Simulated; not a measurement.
### Question
Each is relaxed and computed with PBE (plane waves, PAW). Which is the only metal?
A. SiRh, I4_1md (Rh on 4a, Si on 4a)
B. HfSiO4, I4_1/amd (Hf on 4a, Si on 4b, O on 16h)
C. SiC, zinc blende
D. SiO2, R3m (Si on 3a, O on 3a, O on 3a)

### Answer
A, SiRh, I4_1md (Rh on 4a, Si on 4a). SiRh: metal; SiC: gap 1.37 eV (indirect); SiO2: gap 3.19 eV (indirect); HfSiO4: gap 5.31 eV (indirect). Constructed cells (a structure type filled with these elements, in neither database checked): SiRh, I4_1md (Rh on 4a, Si on 4a); SiO2, R3m (Si on 3a, O on 3a, O on 3a). Not the usual ambient phase: SiO2, R3m (Si on 3a, O on 3a, O on 3a). Weakly bound layers, chains or molecules computed without a dispersion correction, so cells and soft constants are ill determined: SiO2, R3m (Si on 3a, O on 3a, O on 3a). All cells were relaxed under the symmetry of their starts (and spin orders); stability against distortions was not tested throughout. Rows with no word on spin ran without spin polarisation. Scalar-relativistic: spin–orbit coupling is off unless named, which matters more the heavier the elements.

Potentials: the later of the program's two PAW sets.
